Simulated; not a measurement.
TiO2 (brookite) in space group Pbca (No. 61; Ti on 8c, O on 8c, O on 8c) under volume change, DFT-PBE with PAW potentials, shape and atoms relaxed at each volume.

| V (Å³/atom) | E − E(relaxed) (meV/atom) | P (GPa) | gap on the k-mesh (eV) |
|---|---|---|---|
| 9.989 | ? | ? | ? |
| 10.319 | ? | ? | ? |
| 10.648 | 6.2 | 6.26 | 2.37 |
| 10.977 | 0.0 | 0.00 | 2.40 |
| 11.306 | 5.4 | -4.96 | 2.45 |
| 11.636 | 19.3 | -8.40 | 2.53 |
| 11.965 | 38.9 | -10.45 | 2.63 |

Problem. Some entries are withheld; supply them.

Solution. 
- 9.989, E − E(relaxed) (meV/atom): 63.1
- 9.989, P (GPa): 21.97
- 9.989, gap on the k-mesh (eV): 2.36
- 10.319, E − E(relaxed) (meV/atom): 26.5
- 10.319, P (GPa): 13.67
- 10.319, gap on the k-mesh (eV): 2.36

Problem. What does a third-order Birch–Murnaghan fit give for V₀, B₀ and B′?

Solution. V₀ = 10.98 Å³/atom, B₀ = 171 GPa, B′ = 6.8, fitted to the pressures over the whole range. Close to equilibrium the tabulated pressures change more steeply with volume than this fit, so its B₀ is on the soft side.

The cell was relaxed with PBE under the symmetry of its start. The run is not spin-polarised.

Potentials: the later of the program's two PAW sets.
